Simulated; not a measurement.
GaMo$_{3}$N:
```cif
data_GaMo3N
_chemical_formula_sum 'Ga1 Mo3 N1'
_space_group_name_H-M_alt 'Pm-3m'
_space_group_IT_number 221
_space_group_name_Hall '-P 4 2 3'
_cell_length_a 4.06211
_cell_length_b 4.06211
_cell_length_c 4.06211
_cell_angle_alpha 90.000
_cell_angle_beta 90.000
_cell_angle_gamma 90.000
loop_
_atom_site_label
_atom_site_type_symbol
_atom_site_symmetry_multiplicity
_atom_site_Wyckoff_symbol
_atom_site_fract_x
_atom_site_fract_y
_atom_site_fract_z
_atom_site_occupancy
Ga1 Ga 1 a 0.00000 0.00000 0.00000 1
Mo1 Mo 3 c 0.00000 0.50000 0.50000 1
N1 N 1 b 0.50000 0.50000 0.50000 1
```

Relaxed with PBEsol.

Problem. Decompose the optical modes at the zone centre into irreducible representations, and say which are infrared and Raman allowed.

Solution. Point group m-3m: Γ_opt = 3T1u + T2u. Infrared: T1u. Raman: none.

Problem. Assign frequencies (DFPT, DFT-PBEsol with PAW potentials).

Solution. T2u 27i, T1u 101, T1u 171, T1u 615 cm⁻¹.

The start of the workflow was typed in or built on a structure type; neither database checked (COD, Materials Project) lists it. Its standing as an ambient phase is unchecked. Symmetry was held in the PBEsol relaxation; phonons show weakly imaginary modes. The workflow began spin-polarised and lost its moments. As this level gives no gap, phonon frequencies hold no LO–TO term and depend on the k-mesh and smearing (Fermi–Dirac, 0.1 eV here).

Potentials: the earlier of the program's two PAW sets. The files were generated under PBE; for other functionals the program regenerates the frozen cores, and for LDA and PBEsol the local potential too.
